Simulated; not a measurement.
The relaxed structure here is a generated cell of TiC: the first start was made by a random draw of sites in a space group, and the end was not matched to a known phase here, so it may be hypothetical. Known forms of TiC include space group No. 225.

The end point of a relaxation of TiC. These are PBEsol (plane waves to 420 eV, PAW, scalar-relativistic) values and carry that method's errors.

```xyz
4
Lattice="3.1324 0.0000 0.0000 -1.5662 2.7128 0.0000 0.0000 0.0000 4.6495" Properties=species:S:1:pos:R:3 pbc="T T T"
C      0.0000     0.0000     0.0000
C      0.0000     0.0000     2.3248
Ti     0.0000     1.8085     1.1624
Ti     1.5662     0.9043     3.4871
```

Question: Determine the symmetry and give the standard cell with its independent sites.

Answer: Space group P6₃/mmc (No. 194); a = 3.1324 Å, b = 3.1324 Å, c = 4.6495 Å, α = 90.00°, β = 90.00°, γ = 120.00°

```
atom  site  symmetry       x       y       z
----  ----  --------  ------  ------  ------
C       2a      -3m.  0.0000  0.0000  0.0000
Ti      2c      -6m2  0.3333  0.6667  0.2500
```

This is the NiAs type.

Question: Give the shortest distances between elements (the closest pairs, up to four, under 3.6 Å).

Answer: C–Ti 2.15 Å; C–C 2.32 Å; Ti–Ti 2.95 Å.

- Volume per atom = 9.88 Å³
- Density = 5.03 g/cm³
- Band gap = zero (metallic)
- Density of states at the Fermi level = about 0.11 states/eV/atom (0.05 eV Fermi–Dirac broadening, 17×17×10 k-mesh)

No spin polarisation in the result.

The run could not lose the symmetry of its start; a randomly shaken copy of 8 atoms returns to this structure.

All atoms sit on sites fixed by symmetry, so only the cell could relax.
